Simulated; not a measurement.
Task: Each is relaxed and computed with PBEsol in a plane-wave PAW code. Which is the only metal?
A) Ca3SbN, anti-perovskite
B) AlInSb2, R3m (Al on 3a, In on 3a, Sb on 3a, Sb on 3a)
C) V2Cu2O7, Fdd2 (Pearson symbol oF88)
D) VSb2, I4/mcm (Sb on 8h, V on 4a)

Result: D, VSb2, I4/mcm (Sb on 8h, V on 4a). VSb2: metal; AlInSb2: gap 0.41 eV (direct); Ca3SbN: gap 0.33 eV (direct); V2Cu2O7: gap 0.30 eV. Spin orders computed, not proven ground states: V2Cu2O7, Fdd2 (Pearson symbol oF88) antiferromagnetic. Standing as an ambient phase not checked: VSb2, I4/mcm (Sb on 8h, V on 4a); AlInSb2, R3m (Al on 3a, In on 3a, Sb on 3a, Sb on 3a); Ca3SbN, anti-perovskite; V2Cu2O7, Fdd2 (Pearson symbol oF88). Began spin-polarised and lost the moments: VSb2, I4/mcm (Sb on 8h, V on 4a). Perhaps ordered models of mixed-site phases: AlInSb2, R3m (Al on 3a, In on 3a, Sb on 3a, Sb on 3a). All cells were relaxed under the symmetry of their starts (and spin orders); stability against distortions was not tested throughout. No Hubbard U is applied. Scalar-relativistic: spin–orbit coupling is off unless named, which matters more the heavier the elements.

Potentials: the later of the program's two PAW sets.
